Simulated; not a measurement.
TePt (CsCl type, space group No. 221) at seven volumes, the unnamed program at the PBEsol level (PAW), scaled uniformly. One row is withheld.

```json
[
 {"V (Å³/atom)": "17.755", "P (GPa)": "17.79"},
 {"V (Å³/atom)": "18.341", "P (GPa)": "10.81"},
 {"V (Å³/atom)": "18.926", "P (GPa)": "4.92"},
 {"V (Å³/atom)": "19.511", "P (GPa)": "0.00"},
 {"V (Å³/atom)": "20.097", "P (GPa)": "-4.01"},
 {"V (Å³/atom)": "20.682", "P (GPa)": "?"},
 {"V (Å³/atom)": "21.267", "P (GPa)": "-10.07"}
]
```

### Question
Fit the shown pressures and predict the withheld one.

### Answer
Third-order Birch–Murnaghan: P = (3/2)B₀(x^(7/2) − x^(5/2))[1 + (3/4)(B′ − 4)(x − 1)] with x = (V₀/V)^(2/3). Least squares on the six rows gives V₀ = 19.517 Å³/atom, B₀ = 147.0 GPa, B′ = 5.23. At V = 20.682, x = 0.9621 and P = -7.32 GPa. The run itself gave -7.31 GPa.

Space group Pm-3m (CsCl type). The start of the workflow was typed in or built on a structure type; neither database checked (COD, Materials Project) lists it. COD files the formula under space group No. 166, 194. Whether it is the stable phase at ambient conditions was not checked. The PBEsol relaxation kept the symmetry of its start; its stability against distortions is not shown here. No spin polarisation was allowed. Scalar-relativistic: spin–orbit coupling is off unless named, which matters more the heavier the elements.

Potentials: the earlier of the program's two PAW sets. The files were generated under PBE; for other functionals the program regenerates the frozen cores, and for LDA and PBEsol the local potential too.
